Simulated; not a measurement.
A run. Input:

Input:
```yaml
crystal:
  lattice:
    - [2.3130007529, -3.8711411101, 0.0]
    - [2.3130007529, 3.8711411101, 0.0]
    - [0.0, 0.0, 4.5419042984]
  atoms:
    - { symbol: Ga, position: [0.6559395182, 0.3440604818, 0.4164483259] }
    - { symbol: Ga, position: [0.3440604818, 0.6559395182, 0.5835516741] }
    - { symbol: Ga, position: [0.8440604818, 0.1559395182, 0.9164483259] }
    - { symbol: Ga, position: [0.1559395182, 0.8440604818, 0.0835516741] }
kpoints:
  mp_grid: { grid: [10, 10, 9] }
basis: { xc_grid: 2 }
hamiltonian:
  xc: pbe
  pseudopotentials: { paw: { folder: ./paw }, kind: paw }
scf:
  occupations: { method: gaussian, width: 0.1 }
relax:
  f_tol: 0.01
  max_steps: 60
  cell: { stress_tol: 0.008 }
output: { eigenvalues: true }
```

Output (shortened):

```
Pseudopotential: Ga, paw, valence charge 13
Functional definition: PBE
Crystal: 4 atoms, lattice volume = 81.336 Å³
Basis set: ecut = 420 eV, 1589 PW (Γ), exchange–correlation on 64×64×64 points (8 copies of the dense FFT grid, shifted against one another)
Bands: 32, of which v1, the nominal top of the filled ones, is band 26 counted from 1 (25 counted from 0)
Symmetry: 8 space group operations
Space group: Cmce (ITA 64), of the structure as read, at distance tolerance 4.3e-5 Å
k-points: 155 of 900
SCF 1 converged in 9 iterations: F = -15132.099361 eV  dr2 = 3.25e-9
relax step   1: F+E_penalty+E_count = -15132.09936051 eV  Δ(F+E_penalty+E_count) = +0.000e0 eV  max|allowed force component| = 2.169e-2 eV/Å  Δτ_max = 0.0000 Å  P = -0.037 GPa  Ω = 81.336 Å³  (9 SCF iters, dr2 threshold 1.00e-7 eV, accepted)
Crystal: 4 atoms, lattice volume = 81.255 Å³
SCF 2 converged in 5 iterations: F = -15132.099904 eV  dr2 = 1.93e-8
relax step   2: F+E_penalty+E_count = -15132.09990424 eV  Δ(F+E_penalty+E_count) = -5.437e-4 eV  max|allowed force component| = 1.995e-3 eV/Å  Δτ_max = 0.0030 Å  P = +0.028 GPa  Ω = 81.255 Å³  energy of the carried Pulay correction = +2.287e-5 eV  (5 SCF …
Crystal: 4 atoms, lattice volume = 81.292 Å³
Basis set: ecut = 420 eV, 1597 PW (Γ), exchange–correlation on 64×64×64 points (8 copies of the dense FFT grid, shifted against one another)
SCF 3 converged in 5 iterations: F = -15132.100154 eV  dr2 = 1.12e-8
relax step   3: F+E_penalty+E_count = -15132.10015355 eV  Δ(F+E_penalty+E_count) = -2.493e-4 eV  max|allowed force component| = 2.477e-3 eV/Å  Δτ_max = 0.0008 Å  P = +0.003 GPa  Ω = 81.292 Å³  energy of the carried Pulay correction = +1.237e-5 eV  (5 SCF …
Crystal: 4 atoms, lattice volume = 81.270 Å³
Basis set: ecut = 420 eV, 1601 PW (Γ), exchange–correlation on 64×64×64 points (8 copies of the dense FFT grid, shifted against one another)
SCF 4 converged in 5 iterations: F = -15132.100302 eV  dr2 = 1.06e-8
relax step   4: F+E_penalty+E_count = -15132.10030160 eV  Δ(F+E_penalty+E_count) = -1.480e-4 eV  max|allowed force component| = 3.196e-3 eV/Å  Δτ_max = 0.0022 Å  P = +0.008 GPa  Ω = 81.270 Å³  energy of the carried Pulay correction = +1.859e-5 eV  (5 SCF …
Crystal: 4 atoms, lattice volume = 81.264 Å³
SCF 5 converged in 6 iterations: F = -15132.100291 eV  dr2 = 1.94e-9
relax step   5: F+E_penalty+E_count = -15132.10029078 eV  Δ(F+E_penalty+E_count) = +1.081e-5 eV  max|allowed force component| = 3.987e-3 eV/Å  Δτ_max = 0.0035 Å  P = +0.027 GPa  Ω = 81.264 Å³  energy of the carried Pulay correction = +2.035e-5 eV  (6 SCF …
Crystal: 4 atoms, lattice volume = 81.319 Å³
Basis set: ecut = 420 eV, 1593 PW (Γ), exchange–correlation on 64×64×64 points (8 copies of the dense FFT grid, shifted against one another)
SCF 6 converged in 9 iterations: F = -15132.100315 eV  dr2 = 2.07e-13
relax step   6: F+E_penalty+E_count = -15132.10031516 eV  Δ(F+E_penalty+E_count) = -1.357e-5 eV  max|allowed force component| = 6.574e-3 eV/Å  Δτ_max = 0.0019 Å  P = -0.014 GPa  Ω = 81.319 Å³  energy of the carried Pulay correction = +4.724e-6 eV  (9 SCF iters, accepted)
Crystal: 4 atoms, lattice volume = 81.292 Å³
SCF 7 converged in 5 iterations: F = -15132.100341 eV  dr2 = 9.42e-10
relax step   7: F+E_penalty+E_count = -15132.10034119 eV  Δ(F+E_penalty+E_count) = -2.602e-5 eV  max|allowed force component| = 1.267e-4 eV/Å  Δτ_max = 0.0009 Å  P = +0.000 GPa  Ω = 81.292 Å³  energy of the carried Pulay correction = +1.253e-5 eV  (5 SCF …
Crystal: 4 atoms, lattice volume = 81.292 Å³
SCF 8 converged in 7 iterations: F = -15132.100309 eV  dr2 = 1.40e-13
relax step   8: F+E_penalty+E_count = -15132.10030930 eV  Δ(F+E_penalty+E_count) = +3.189e-5 eV  max|allowed force component| = 1.151e-4 eV/Å  Δτ_max = 0.0000 Å  P = +0.000 GPa  Ω = 81.292 Å³  stress off target by 3.26e-3 GPa  SCF on the basis re-selected at …
SCF converged after 7 iterations
Stability not checked: this state was not tested for a lower state beside it, because too few of the mixer's solves of this state at the end of the SCF gave a …
Free energy (F): -15132.100309 eV
Harris-Foulkes:  -15132.100309 eV  (|F-HF|=1.82e-12)
Internal energy: -15132.095496 eV  (E = F + TS)
E sigma→0 (E₀):  -15132.097903 eV
Entropy (-TS):   -0.004813 eV (-1.203 meV/atom)
Fermi energy:    8.555823 eV
--- Per-component energies (eV) ---
  E_band       = -200.817970
  E_kinetic    = 444.400971
  E_local      = -5607.002127  (includes V_loc(G=0)·N_el)
  E_nonlocal   = -382.747761
  E_hartree    = 3584.035381
  E_xc         = -254.053013
  E_vxc        = -224.382517  (∫ρ·V_xc dr)
  E_paw        = -7949.896628  (= ΣΔE_a)
  E_vpaw       = -1599.156499  (= ΣTr[D̂ρ^β])
  E_aug_tail   = -0.000805  (compensation charges beyond the density's cutoff)
  E_ewald      = -4966.831513
  E_smearing   = -0.004813  (= −TS)
  E_closure    = 0.000000  (closes the sum)
  Σ components = -15132.100309   (vs F -15132.100309, Δ=0.00e0)
--- Forces (eV/Å), atoms counted from 1 ---
  atom   1  Ga     0.00000000     0.00004508     0.00011505
  atom   2  Ga     0.00000000    -0.00004508    -0.00011505
  atom   3  Ga     0.00000000    -0.00004508     0.00011505
  atom   4  Ga     0.00000000     0.00004508    -0.00011505
  max |Σ_I F_I| component: 1.04e-17 eV/Å
--- Stress (GPa, compression-positive) ---
        0.001320       0.000000       0.000000
        0.000000      -0.003255       0.000000
        0.000000       0.000000       0.002782
  P = ⅓ Tr σ = 0.0003 GPa (0.003 kbar)
--- Band table (eV; the first three rows and the last of 155) ---
  k-point 0: bands = ["-6.4839", "-6.4769", "-6.4484", "-6.4331", "-6.4133", "-6.3926", "-6.3323", "-6.2933", "-6.2669", "-6.2533", "-6.2454", "-6.2352", "-6.2282", "-6.1929", "-6.1773", "-6.1237", "-6.0820", "-6.0688", "-6.0483", "-5.9706", "-2.1910", …
  k-point 1: bands = ["-6.4834", "-6.4781", "-6.4422", "-6.4380", "-6.4131", "-6.3886", "-6.3346", "-6.3137", "-6.2688", "-6.2536", "-6.2471", "-6.2258", "-6.2159", "-6.1873", "-6.1867", "-6.1146", "-6.0817", "-6.0684", "-6.0492", "-5.9739", "-2.1023", …
  k-point 2: bands = ["-6.4879", "-6.4612", "-6.4477", "-6.4424", "-6.4121", "-6.3862", "-6.3411", "-6.3218", "-6.2938", "-6.2823", "-6.2222", "-6.2156", "-6.2046", "-6.1836", "-6.1768", "-6.0976", "-6.0803", "-6.0682", "-6.0519", "-5.9843", "-1.8360", …
  k-point 154: bands = ["-6.5126", "-6.4930", "-6.4342", "-6.4256", "-6.4254", "-6.4119", "-6.3805", "-6.3552", "-6.2844", "-6.2582", "-6.1972", "-6.1920", "-6.1616", "-6.1521", "-6.1488", "-6.1306", "-6.0757", "-6.0648", "-6.0302", "-6.0149", "0.8299", …
--- Relaxed structure (7 steps of the walk, 6 accepted, 1 SCFs on fresh bases) ---
  F+E_penalty+E_count = -15132.10030930 eV   max|allowed force component| = 1.151e-4 eV/Å   (the final SCF, on the basis selected at the relaxed cell)
  cell:  # Å, volume = 81.2918 Å³
    - [2.290892238453825, -3.8714748933007805, -1.955755885880139e-18]
    - [2.290892238453825, 3.8714748933007805, 1.9557558858801435e-18]
    - [0.0, 2.2946350474087088e-18, 4.5828491498506425]
  atoms:
    - { symbol: Ga, position: [0.6563105376614107, 0.3436894623385893, 0.41760897410285786] }
    - { symbol: Ga, position: [0.3436894623385893, 0.6563105376614107, 0.582391025897142] }
    - { symbol: Ga, position: [0.8436894623385893, 0.15631053766141068, 0.9176089741028578] }
    - { symbol: Ga, position: [0.15631053766141068, 0.8436894623385893, 0.08239102589714212] }
```

Cost: roughly 2.5 core-minutes on shared cores.

Symmetry was held in the PBE relaxation. Spin–orbit coupling is left out wherever it is not named.

Potentials: the earlier of the program's two PAW sets.

The program is a plane-wave DFT code.
